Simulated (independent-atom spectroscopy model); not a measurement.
# SmCoSb₂: ion backscattering

Material: SmCoSb₂, density 8.16 g/cm³ (from a DFT-relaxed cell). Calculated for a thin film: kinematic factor at the mean atomic weight, Rutherford cross section in the laboratory frame with L'Ecuyer screening, area = atoms × cross section. Energy loss, isotope splitting and nuclear resonances are left out, resolution is ideal, and atoms about as light as the ion give no peak.

Conditions: 2.3 MeV ⁴He ions, scattering angle 120°.

| energy (keV) | assignment | relative intensity | kinematic factor | cross section (b/sr) |
| --- | --- | --- | --- | --- |
| 1875 | Co | 14.0 | 0.8154 | 1.26 |
| 2084 | Sb | 100.0 | 0.9061 | 4.49 |
| 2123 | Sm | 73.7 | 0.9232 | 6.62 |
